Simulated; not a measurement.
MoS$_{2}$ (R3m), relaxed with LDA (plane waves, PAW): a = b = 3.1264 Å, c = 17.9732 Å, α = β = 90.00°, γ = 120.00°.

* **gap (eV)**: 0.70
* **ΔH_f (eV/atom)**: -1.01
* **K_Hill (GPa)**: 60.7
* **G_Hill (GPa)**: 45.0
* **ε∞**: 13.0
* **ε0**: 13.2
* **highest Γ mode, no LO–TO term (cm⁻¹)**: 470
* **Θ_D (K)**: 375

Question: The same phase is relaxed and computed with r²SCAN+D4 in the same code. What are the cell and these values now?

Answer: a = 3.176 Å, b = 3.176 Å, c = 18.671 Å, α = 90.00°, β = 90.00°, γ = 120.00°.

gap (eV): 1.03
ΔH_f (eV/atom): -1.00
K_Hill (GPa): 54.8
G_Hill (GPa): 37.4
ε∞: 11.8
ε0: 11.8
highest Γ mode, no LO–TO term (cm⁻¹): 470
Θ_D (K): 347

Weakly bound layers, chains or molecules computed without a dispersion correction, so cells and soft constants are ill determined: MoS2, R3m (Mo on 3a, S on 3a, S on 3a) with LDA. All cells were relaxed under the symmetry of their starts (and spin orders); stability against distortions was not tested throughout. Rows with no word on spin ran without spin polarisation. Spin–orbit coupling is left out wherever it is not named.

Potentials: the earlier of the program's two PAW sets. The files were generated under PBE; for other functionals the program regenerates the frozen cores, and for LDA and PBEsol the local potential too.

The program is a plane-wave DFT code.

Formation energies count from the lowest solids of the elements computed at the same level, not from gases.
